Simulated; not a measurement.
A comparison from first-principles data. For a tunnel junction or a leaky gate film, the slowest evanescent state at the electrodes' Fermi level sets the resistance.

sapphire serves as the reference. The Fermi level is put at mid-gap. Of the planes computed for each crystal, the one with the slowest decay is listed. Wanted: the thickness for 6 decades of attenuation, and how many decades a 1.0 nm film gains over the reference.

Where the numbers come from: plane, in the cell as filed, gap, decay constant k, slowest state: r²SCAN, complex band structure, on cells taken as filed or relaxed beforehand.

Whether these are the forms stable at ambient conditions was not checked: YSF (P6₃/mmc, hP12); PdF4 (Fdd2, oF40); Na3ScF6 (P2₁/c, mP20); CaClF (P4/nmm, tP6); MgLa2TiO6 (P2₁/c, mP20); MgV2O6 (C2/m, mS18). Run without spin polarisation: MgV2O6 (C2/m, mS18). Cells under pressure at the level used (negative: too large): InNbO4 −4 GPa, MgLa2TiO6 (P2₁/c, mP20) −3 GPa, sapphire −7 GPa, MgV2O6 (C2/m, mS18) −2 GPa. Spin–orbit coupling is left out unless named; it moves the gap of InNbO4 by under 0.05 eV; no shift is given for YSF (P6₃/mmc, hP12), PdF4 (Fdd2, oF40), MgLa2TiO6 (P2₁/c, mP20).

| crystal | plane, in the cell as filed | gap on the mesh (eV) | k at mid-gap (1/Å) | planes computed | slowest state |
|---|---|---|---|---|---|
| YSF (P6₃/mmc, hP12) | (100) | 2.98 | 0.273 | 2 | at Γ |
| PdF4 (Fdd2, oF40) | (010) | 1.27 | 0.462 | 2 | off Γ |
| Na3ScF6 (P2₁/c, mP20) | (010) | 7.90 | 0.582 | 1 | at Γ |
| InNbO4 (P2/c) | (010) | 3.67 | 0.435 | 1 | at Γ |
| CaClF (P4/nmm, tP6) | (100) | 6.27 | 0.436 | 1 | at Γ |
| MgLa2TiO6 (P2₁/c, mP20) | (010) | 3.61 | 0.372 | 2 | at Γ |
| sapphire (α-Al2O3), reference | (001) | 6.77 | 0.391 | 3 | at Γ |
| CaCl2 (Pnnm) | (001) | 5.98 | 0.417 | 1 | at Γ |
| KMgF3 (cubic perovskite) | (001) | 8.31 | 0.578 | 1 | at Γ |
| MgV2O6 (C2/m, mS18) | (100) | 2.86 | 0.398 | 1 | off Γ |

Definitions used: decades per nm = 2k × 10 Å/ln 10 = 8.686 k; thickness = 6/(decades per nm); extra decades of a 1.0 nm film = 1.0 × (row − reference).

**Question.** From the table, find decades per nm, thickness and decades beyond the reference for KMgF3.

**Answer.** 
- decades per nm: 8.686 × 0.578 = 5.021
- thickness: 6/5.021 = 1.19 nm
- decades beyond the reference: 1.0 × (5.021 − 3.396) = 1.6

**Question.** Which order results for decades per nm (highest first)?

**Answer.** The same steps for every row:

```tsv
crystal	decades per nm	thickness (nm)	decades beyond the reference
YSF (P6₃/mmc, hP12)	2.371	2.53	−1.0
PdF4 (Fdd2, oF40)	4.013	1.50	0.6
Na3ScF6 (P2₁/c, mP20)	5.055	1.19	1.7
InNbO4 (P2/c)	3.778	1.59	0.4
CaClF (P4/nmm, tP6)	3.787	1.58	0.4
MgLa2TiO6 (P2₁/c, mP20)	3.231	1.86	−0.2
sapphire (α-Al2O3), reference	3.396	1.77	0.0
CaCl2 (Pnnm)	3.622	1.66	0.2
KMgF3 (cubic perovskite)	5.021	1.19	1.6
MgV2O6 (C2/m, mS18)	3.457	1.74	0.1
```

Ranking by decades per nm, highest first: Na3ScF6 (P2₁/c, mP20) (5.055 ± 0.30) ≈ KMgF3 (5.021 ± 0.30), PdF4 (Fdd2, oF40) (4.013 ± 0.24) ≈ CaClF (P4/nmm, tP6) (3.787 ± 0.23) ≈ InNbO4 (3.778 ± 0.23) ≈ CaCl2 (3.622 ± 0.22) ≈ MgV2O6 (C2/m, mS18) (3.457 ± 0.21) ≈ sapphire (3.396 ± 0.20) ≈ MgLa2TiO6 (P2₁/c, mP20) (3.231 ± 0.19), YSF (P6₃/mmc, hP12) (2.371 ± 0.14). The ± follows from allowances picked for this note (decay constant k 6 %), carried to first order and added in quadrature; ≈ joins neighbours closer than their two ± added in quadrature. 5 of the 9 others clearly beat the reference on this figure.

**Question.** How does decay constant k vary with gap across these crystals?

**Answer.** The usual expectation is that decay constant k rises with gap (in a two-band picture k at mid-gap grows as the square root of gap times mass). These rows show that weakly (rank correlation 0.45 over 10 rows); without PdF4 (Fdd2, oF40) it is 0.72.

The gaps are the functional's own, as a rule smaller than measured ones, and k shrinks with them; planes not computed could decay more slowly; interface matching and symmetry filtering by the electrodes are not included. Where several phases of a formula are at hand, those over 0.1 eV/atom above the lowest were not drawn (by r²SCAN where it compared them, else by the largest value; a layered or molecular lowest phase counts only with a dispersion term); other phases could lie lower still. Crystals of Pb, Bi, Tl or Hg, those whose gap spin–orbit coupling moves by over 0.3 eV, and those of Te, I or Sb with no such test at hand were not drawn. The rows are a sample and no shortlist: familiar crystals first, some related and some not, whatever their agreement with measurement; tables with many equal figures were not kept. Limits of the draw: gap over 1 eV, no layered crystals, primitive or conventional cells alone; no unfamiliar magnets, and cubic perovskites only if shown or known to be stable. As a rule kept out of such tables: 4f compounds, open-shell compounds run without a Hubbard term, cells found unstable in the tests at hand, cells close to a higher symmetry, and runs set to a pressure or over 12 % in volume from the crystal's fullest run.
